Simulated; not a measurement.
A starting guess for IrC:

```yaml
crystal:
  lattice:
    - [2.91799, 0.00000, 0.00000]
    - [-1.45899, 2.52705, 0.00000]
    - [0.00000, 0.00000, 2.84796]
  atoms:
    - { symbol: Ir, position: [0.00000, 0.00000, 0.00000] }
    - { symbol: C, position: [0.33333, 0.66667, 0.50000] }
```

### Question
What pressure does PBE (plane waves, PAW) find here?

### Answer
2.8 GPa.

### Question
Cell and atoms are relaxed under the start's symmetry. What changes?

### Answer
The volume grows by 1.9 % and the energy changes by -70 meV/atom; space group P-6m2. Structure at the end of this first relaxation, on a coarse k-mesh:
```yaml
crystal:
  lattice:
    - [3.04327, 0.00000, 0.00000]
    - [-1.52163, 2.63555, 0.00000]
    - [0.00000, 0.00000, 2.66920]
  atoms:
    - { symbol: Ir, position: [0.00000, 0.00000, 0.00000] }
    - { symbol: C, position: [0.33333, 0.66667, 0.50000] }
```

The start of the workflow was typed in or built on a structure type; neither database checked (COD, Materials Project) lists it. Whether it is the stable phase at ambient conditions was not checked. Symmetry was held in the PBE relaxation; its stability against distortions is not shown here. The run is not spin-polarised. Its formation energy is positive at this level, so the cell may be metastable or incomplete. Spin–orbit coupling is left out wherever it is not named.

Potentials: the earlier of the program's two PAW sets.
